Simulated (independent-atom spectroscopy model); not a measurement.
# Neutron scattering length density of CeTe₂

Material: CeTe₂, density 7.046 g/cm³ (from a cell in the Crystallography Open Database). Computed from tabulated neutron scattering lengths and cross sections; absorption goes as the wavelength, and magnetic scattering is left out.

Wavelength 2.5 Å.

| Property | Result |
| --- | --- |
| Scattering length density | 1.74 × 10⁻⁶ Å⁻² |
| Critical q | 0.00935 Å⁻¹ |
| Absorption coefficient | 0.150 cm⁻¹ |
| Incoherent coefficient | 0.00193 cm⁻¹ |
| N × coherent cross section (no crystal structure) | 0.122 cm⁻¹ |
| 1/e length, absorption and incoherent | 66.0 mm |
| X-ray scattering length density at Cu Kα (rₑNΣf₁, Henke) | 48.4 × 10⁻⁶ Å⁻² |
